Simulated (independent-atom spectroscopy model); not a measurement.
X-ray reflectivity of TiSi₂ / Bi₂Se₃ / NiO / GaAs

Calculated: specular X-ray reflectivity by Parratt recursion with Névot-Croce roughness and Henke factors; no beam divergence or background; θ is the grazing angle of incidence, not 2θ. Photon energy 8047.8 eV; layers from the top.

| layer | density (g/cm³) | thickness (nm) | roughness of its top (nm) |
| --- | --- | --- | --- |
| TiSi₂ | 3.72 | 2.05 | 0.42 |
| Bi₂Se₃ | 6.76 | 6.36 | 0.15 |
| NiO | 6.58 | 4.65 | 0.19 |
| GaAs | 5.32 | substrate | 0.81 |

| θ (°) | log₁₀ R |
| --- | --- |
| 0.1 | -0.02 |
| 0.15 | -0.03 |
| 0.2 | -0.04 |
| 0.25 | -0.07 |
| 0.3 | -0.12 |
| 0.35 | -0.49 |
| 0.4 | -1.06 |
| 0.45 | -1.79 |
| 0.5 | -2.02 |
| 0.55 | -1.94 |
| 0.6 | -2.01 |
| 0.65 | -2.24 |
| 0.7 | -2.63 |
| 0.75 | -3.22 |
| 0.8 | -3.77 |
| 0.85 | -3.61 |
| 0.9 | -3.51 |
| 0.95 | -3.61 |
| 1 | -3.89 |
| 1.05 | -4.28 |
| 1.1 | -4.52 |
| 1.15 | -4.51 |
| 1.2 | -4.58 |
| 1.25 | -4.87 |
| 1.3 | -5.29 |
| 1.35 | -4.94 |
| 1.4 | -4.54 |
| 1.45 | -4.34 |
| 1.5 | -4.29 |
| 1.55 | -4.34 |
| 1.6 | -4.47 |
| 1.65 | -4.64 |
| 1.7 | -4.77 |
| 1.75 | -4.78 |
| 1.8 | -4.72 |
| 1.85 | -4.67 |
| 1.9 | -4.63 |
| 1.95 | -4.63 |
| 2 | -4.64 |
| 2.05 | -4.67 |
| 2.1 | -4.72 |
| 2.15 | -4.80 |
| 2.2 | -4.92 |
| 2.25 | -5.05 |
| 2.3 | -5.20 |
| 2.35 | -5.30 |
| 2.4 | -5.35 |
| 2.45 | -5.35 |
| 2.5 | -5.34 |
| 2.55 | -5.34 |
| 2.6 | -5.38 |
| 2.65 | -5.45 |
| 2.7 | -5.55 |
| 2.75 | -5.70 |
| 2.8 | -5.88 |
| 2.85 | -6.10 |
| 2.9 | -6.36 |
| 2.95 | -6.64 |
| 3 | -6.87 |
| 3.05 | -6.94 |

The reflectivity stays below one half from 0.35° on. Away from its ends the grid shows 4 minima deeper than 0.02 in log₁₀ R, and log₁₀ R is -6.9 at 3.05°.
